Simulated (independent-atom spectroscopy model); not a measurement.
k-ratios are calculated against notional pure-element standards by Monte Carlo with 8000 tracks; absorption is included, secondary fluorescence is not, and H to Be give no line.

Question: At 15 keV and take-off angle 52.5° a compound of density 8.352 g/cm³ gives the k-ratios Zn Kα 0.625, Cu Kα 0.379. It holds only these elements. What is its simplest formula?

Answer: The composition follows by iterating the matrix correction: Zn₈Cu₅, with mass fractions Zn 62.2 %, Cu 37.8 %. The matrix corrections, mass fraction over k-ratio, are Zn 1.00, Cu 1.00; the escaping fractions of the generated X-rays are Zn 0.99, Cu 0.99.

Run: 0.21 s of CPU time on 1 thread of Intel(R) Xeon(R) Processor @ 2.60GHz (shared host), peak memory 0.87 GiB. The time includes the standards where they had not yet been cached.
